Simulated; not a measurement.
TiN (rock salt, Fm-3m) at seven volumes, PBEsol (plane waves, PAW), scaled uniformly. One row is withheld.

```csv
V (Å³/atom),P (GPa)
8.451,34.56
8.729,21.16
9.008,?
9.286,-0.02
9.565,-8.35
9.844,-15.47
10.122,-21.55
```

### Question
Fit the shown pressures and predict the withheld one.

### Answer
P = (3/2)B₀(x^(7/2) − x^(5/2))[1 + (3/4)(B′ − 4)(x − 1)] with x = (V₀/V)^(2/3). Least squares on the six rows gives V₀ = 9.286 Å³/atom, B₀ = 300 GPa, B′ = 4.26. At V = 9.008, x = 1.0205 and P = 9.73 GPa. The run itself gave 9.74 GPa.

Symmetry was held in the PBEsol relaxation; of distortions, only those at the zone centre were tested. The run is not spin-polarised. The volume moved by -21 % from the start of the relaxation.

Potentials: the later of the program's two PAW sets.
